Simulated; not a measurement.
In plane-wave PAW PBE, Sn$_{3}$O$_{4}$ in the orthorhombic phase (Pbam; Sn on 4h, Sn on 2c, O on 4g, O on 4h) relaxes to a = 8.462 Å, b = 8.846 Å, c = 3.284 Å. Sn on 4h has 3 nearest neighbours from 2.18 Å (trigonal pyramidal); Sn on 2c has 6 nearest neighbours from 2.09 Å (octahedral); O on 4g has 3 nearest neighbours from 2.09 Å (trigonal pyramidal); O on 4h has 3 nearest neighbours from 2.14 Å (trigonal pyramidal). Against the elements it lies at -1.34 eV/atom, with no fitted shifts.

It is gapped at this level: 1.04 eV (indirect). Electrons at the band edge weigh 0.39, 0.61, 0.80 mₑ (principal values). The hole mass is 0.49, 0.77, 12 mₑ (principal values).

The start of the workflow was typed in or built on a structure type; neither database checked (COD, Materials Project) lists it. Its standing as an ambient phase is unchecked. Symmetry was held in the PBE relaxation; its stability against distortions is not shown here. The volume moved by 42 % from the start of the relaxation. The references are the lowest solids computed at this level, not always the standard phases (solids in place of the gases). Spin–orbit coupling is left out wherever it is not named.

Potentials: the earlier of the program's two PAW sets.
